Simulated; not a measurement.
HfSO:
```yaml
crystal:
  lattice:
    - [5.68060, 0.00000, 0.00000]
    - [0.00000, 5.68060, 0.00000]
    - [0.00000, 0.00000, 5.68060]
  atoms:
    - { symbol: Hf, position: [0.67995, 0.82005, 0.17995] }
    - { symbol: Hf, position: [0.82005, 0.17995, 0.67995] }
    - { symbol: Hf, position: [0.17995, 0.67995, 0.82005] }
    - { symbol: Hf, position: [0.32005, 0.32005, 0.32005] }
    - { symbol: S, position: [0.91880, 0.41880, 0.08120] }
    - { symbol: S, position: [0.58120, 0.58120, 0.58120] }
    - { symbol: S, position: [0.41880, 0.08120, 0.91880] }
    - { symbol: S, position: [0.08120, 0.91880, 0.41880] }
    - { symbol: O, position: [0.40481, 0.59519, 0.09519] }
    - { symbol: O, position: [0.09519, 0.40481, 0.59519] }
    - { symbol: O, position: [0.90481, 0.90481, 0.90481] }
    - { symbol: O, position: [0.59519, 0.09519, 0.40481] }
```

Relaxed with r²SCAN. Special points in fractions of this cell's reciprocal vectors: Γ (0.000, 0.000, 0.000); X (0.000, 0.500, 0.000); M (0.500, 0.500, 0.000); R (0.500, 0.500, 0.500); X1 (0.500, 0.000, 0.000).

List the band energies nearest the valence-band maximum at these points for r²SCAN (plane waves, PAW).

In eV from the valence-band maximum; about four levels below and three above (degenerate sets whole), none deeper than 8.9 eV; points with the same levels are listed once.

```json
[
 {"k": "Γ", "below": "-0.66 0.00 0.00 0.00", "above": "4.16 4.16 4.23 4.23 4.23"},
 {"k": "X", "below": "-0.68 -0.68 -0.43 -0.43", "above": "4.04 4.04 4.07 4.07"},
 {"k": "M", "below": "-0.88 -0.88 -0.69 -0.69", "above": "3.87 3.87 3.90 3.90"},
 {"k": "R", "below": "-0.71 -0.71 -0.71 -0.71", "above": "3.42 3.42 3.42 3.42"}
]
```

Space group P2_13. The first step of the workflow began from a Materials Project structure, measured or hypothetical; the Crystallography Open Database copy checked does not list it. Its standing as an ambient phase is unchecked. The cell was relaxed with r²SCAN under the symmetry of its start; its stability against distortions is not shown here. No spin polarisation was allowed. Scalar-relativistic: spin–orbit coupling is off unless named, which matters more the heavier the elements.

Potentials: the later of the program's two PAW sets.
